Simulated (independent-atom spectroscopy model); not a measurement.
Microprobe k-ratios of NaEuNb₂O₆

Material: NaEuNb₂O₆, density 5.694 g/cm³ (from a DFT-relaxed cell). Simulated microprobe data: single-scattering Monte Carlo (8000 tracks, Dirac elastic cross sections, Joy-Luo stopping), k-ratios against notional pure-element standards, absorption on the way out, no fluorescence or Coster-Kronig feeding. H to Be give no line. Absorption of lines under 1 keV comes from tables that are poor there, so their k-ratios are uncertain by tens of per cent; lines near an edge of the matrix are ill-defined too.

Beam 20 keV at normal incidence, take-off angle 40°.

```
 line  mass share (%)  k-ratio  k / mass fraction  escaping fraction  mean depth (nm)
Na Kα             5.0   0.0247               0.49               0.33              510
Eu Lα            33.3    0.286               0.86               0.92              400
Nb Lα            40.7    0.303               0.74               0.59              480
 O Kα            21.0   0.0557               0.27               0.11              530
```

Run: 0.81 s of CPU time on 1 thread of Intel(R) Xeon(R) Processor @ 2.60GHz (shared host), peak memory 0.87 GiB. The time includes the standards where they had not yet been cached.
